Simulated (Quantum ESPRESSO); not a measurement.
Space group P-6m2 (No. 187); a = b = 3.779 Å, c = 15.834 Å, α = β = 90.00°, γ = 120.00°

```csv
atom,site,symmetry,x,y,z
Ga,2g,3m.,0.0000,0.0000,0.0772
Ga,2i,3m.,0.6667,0.3333,0.4228
Se,2i,3m.,0.6667,0.3333,0.1512
Se,2h,3m.,0.3333,0.6667,0.3487
```

Cell and atoms were relaxed with PBE+D3(BJ) from Materials Project entry mp-1572, within its symmetry.

Problem. What does PBEsol (pw.x of Quantum ESPRESSO, ONCV potentials, scalar-relativistic) give for the electronic structure near the Fermi level?

Solution. The PBEsol gap is direct, 0.65 eV at Γ. Spin-orbit splittings are left out.
